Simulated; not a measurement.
An input:

Input:
```yaml
crystal:
  lattice:
    - [3.8026248761, 0.0, 0.0]
    - [-1.901312438, 3.2931697437, 0.0]
    - [0.0, 0.0, 6.8649484574]
  atoms:
    - { symbol: Zr, position: [0.0, 0.0, 0.0] }
    - { symbol: Se, position: [0.6666666667, 0.3333333333, 0.7697963857] }
    - { symbol: Se, position: [0.3333333333, 0.6666666667, 0.2302036143] }
kpoints:
  mp_grid: { grid: [8, 8, 4] }
basis: { xc_grid: 2 }
hamiltonian:
  xc: pbe
  pseudopotentials: { kind: paw }
scf:
  occupations: { method: gaussian, width: 0.01 }
relax:
  f_tol: 0.01
  max_steps: 60
  cell: { stress_tol: 0.008 }
output: { eigenvalues: true }
```

Q: How many symmetry operations and irreducible k-points will the run report?

A: 12 operations, 35 of 256 k-points.

Q: With a cutoff of 420 eV, how many plane waves at Γ?

A: 1691.

It took very roughly 30 core-seconds on shared server cores.

Space group P-3m1 (CdI2 type). The cell was relaxed with PBE under the symmetry of its start. The run is not spin-polarised. A crystal of weakly bound layers computed without a dispersion correction: the cell and the soft elastic constants depend strongly on that.

Potentials: the later of the program's two PAW sets.

The program is a plane-wave DFT code.
